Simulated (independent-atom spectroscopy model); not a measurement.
Simulated microprobe data: single-scattering Monte Carlo (8000 tracks, Dirac elastic cross sections, Joy-Luo stopping), k-ratios against notional pure-element standards, absorption on the way out, no fluorescence or Coster-Kronig feeding. H to Be give no line.

Problem. At 25 keV and take-off angle 40° a compound of density 18.422 g/cm³ gives the k-ratios Ga Kα 0.117, Pt Mα 0.813. It holds only these elements. What is its simplest formula?

Solution. The composition follows by iterating the matrix correction: GaPt₃, with mass fractions Ga 10.6 %, Pt 89.4 %. The matrix corrections, mass fraction over k-ratio, are Ga 0.91, Pt 1.10; the escaping fractions of the generated X-rays are Ga 0.94, Pt 0.53.

Run: 0.81 s of CPU time on 1 thread of Intel(R) Xeon(R) Processor @ 2.60GHz (shared host), peak memory 0.87 GiB. The time includes the standards where they had not yet been cached.
